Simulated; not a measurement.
Relaxed-ion elastic tensor of ZrO2 in space group Pnma (No. 62; Zr on 4c, O on 4c, O on 4c) in GPa (Voigt order), LDA in a plane-wave PAW code; density 5.94 g/cm³, 11.48 Å³ per atom.

```csv
,1,2,3,4,5,6
1,279,128,128,0.0,0.0,0.0
2,128,315,82.0,0.0,0.0,0.0
3,128,82.0,303,0.0,0.0,0.0
4,0.0,0.0,0.0,92.7,0.0,0.0
5,0.0,0.0,0.0,0.0,58.0,0.0
6,0.0,0.0,0.0,0.0,0.0,129
```

Is the crystal mechanically stable?

Yes: the smallest eigenvalue of C is 58.0 GPa.

Work out the Voigt, Reuss and Hill averages.

K_V = 175, K_R = 175, K_H = 175; G_V = 93.1, G_R = 85.6, G_H = 89.4 GPa.

Give Young's modulus, Poisson's ratio, Pugh's ratio and the universal anisotropy index.

E = 9KG/(3K + G) = 229 GPa; ν = 0.28; K/G = 1.95 (ductile by the Pugh limit of 1.75); A_U = 5G_V/G_R + K_V/K_R − 6 = 0.44.

Estimate the sound speeds and the Debye temperature.

v_l = √((K + 4G/3)/ρ) = 7030 m/s, v_t = √(G/ρ) = 3880 m/s, mean 4320 m/s; Θ = (h/k)(3n/4πV)^(1/3) v_m = 570 K.

Solve the Christoffel equation for the three sound speeds along x, y, z.

Eigenvalues of C_ijkl n_j n_l equal ρv². In km/s, slowest first: x 3.13, 4.66, 6.85; y 3.95, 4.66, 7.28; z 3.13, 3.95, 7.14.

How much does each axis shrink under pressure?

Linear compressibilities β_i = Σ_j S_ij (j = 1 to 3): x 1.8, y 1.9, z 2.0 per TPa.

The first step of the workflow began from a Materials Project structure, measured or hypothetical; the Crystallography Open Database copy checked does not list it. It is not the phase usual at ambient conditions (space group No. 14). The LDA relaxation kept the symmetry of its start; its stability against distortions is not shown here. No spin polarisation was allowed.

Potentials: the later of the program's two PAW sets.
